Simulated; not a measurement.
# Sn as a free-standing sheet: computed properties

Sn:
```yaml
crystal:
  lattice:
    - [6.41107, 0.00000, 0.00000]
    - [0.00000, 6.41107, 0.00000]
    - [0.00000, 0.00000, 33.00000]
  atoms:
    - { symbol: Sn, position: [0.50000, 0.50000, 0.55075] }
    - { symbol: Sn, position: [0.50000, 0.50000, 0.44925] }
    - { symbol: Sn, position: [0.77456, 0.22544, 0.50000] }
    - { symbol: Sn, position: [0.77456, 0.77456, 0.50000] }
    - { symbol: Sn, position: [0.22544, 0.22544, 0.50000] }
    - { symbol: Sn, position: [0.22544, 0.77456, 0.50000] }
```
The layer is periodic in x and y and isolated along z.

Method: DFT-r²SCAN+D4 with PAW potentials. Lattice and atoms are relaxed at this level; other levels are named.

### Structure

```json
{
 "In-plane lattice": "a = 6.411 Å",
 "distance_between_the_outermost_nuclei": "3.35 Å"
}
```

### Electronic structure

```json
{
  "electronic_character": "metallic",
  "work_function": "4.08 eV"
}
```

Space group P4/mmm. The layer was typed in or built on a layer type; whether it exists free-standing was not checked. The r²SCAN+D4 relaxation kept the symmetry of its start; its stability against distortions is not shown here. The pairwise dispersion correction was not fitted to metals. Scalar-relativistic: spin–orbit coupling is off unless named, which matters more the heavier the elements.

Potentials: the later of the program's two PAW sets.
